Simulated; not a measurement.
MgAl₂O₄:
```yaml
crystal:
  lattice:
    - [0.00000, 4.05254, 4.05254]
    - [4.05254, 0.00000, 4.05254]
    - [4.05254, 4.05254, 0.00000]
  atoms:
    - { symbol: Mg, position: [0.75000, 0.75000, 0.75000] }
    - { symbol: Mg, position: [0.50000, 0.50000, 0.50000] }
    - { symbol: Al, position: [0.62500, 0.12500, 0.12500] }
    - { symbol: Al, position: [0.12500, 0.12500, 0.62500] }
    - { symbol: Al, position: [0.12500, 0.62500, 0.12500] }
    - { symbol: Al, position: [0.12500, 0.12500, 0.12500] }
    - { symbol: O, position: [0.36145, 0.36145, 0.36145] }
    - { symbol: O, position: [0.33435, 0.88855, 0.88855] }
    - { symbol: O, position: [0.36145, 0.36145, 0.91565] }
    - { symbol: O, position: [0.88855, 0.33435, 0.88855] }
    - { symbol: O, position: [0.91565, 0.36145, 0.36145] }
    - { symbol: O, position: [0.88855, 0.88855, 0.88855] }
    - { symbol: O, position: [0.36145, 0.91565, 0.36145] }
    - { symbol: O, position: [0.88855, 0.88855, 0.33435] }
```

Relaxed with PBEsol. Special points in fractions of this cell's reciprocal vectors: Γ (0.000, 0.000, 0.000); X (0.500, 0.000, 0.500); U (0.625, 0.250, 0.625); K (0.375, 0.375, 0.750); L (0.500, 0.500, 0.500); W (0.500, 0.250, 0.750).

Q: List the band energies nearest the valence-band maximum at these points for the unnamed program at the PBEsol level (PAW).

A: In eV from the valence-band maximum; about four levels below and three above (degenerate sets whole), none deeper than 8.9 eV; points with the same levels are listed once.

```
k                                below                above
-  -----------------------------------  -------------------
Γ  -0.42 -0.42 -0.42 -0.01 -0.01 -0.01  5.21 8.08 8.08 8.08
X              -0.54 -0.54 -0.24 -0.24  8.21 8.21 9.33 9.33
U              -0.76 -0.59 -0.47 -0.15       8.21 8.37 8.79
L              -0.42 -0.42 -0.10 -0.10  7.50 7.58 9.20 9.20
W              -0.65 -0.65 -0.33 -0.33  8.38 8.38 9.08 9.08
```

Space group Fd-3m (spinel). The PBEsol relaxation kept the symmetry of its start; phonons on a q-mesh show no instability.

Potentials: the earlier of the program's two PAW sets. The files were generated under PBE; for other functionals the program regenerates the frozen cores, and for LDA and PBEsol the local potential too.
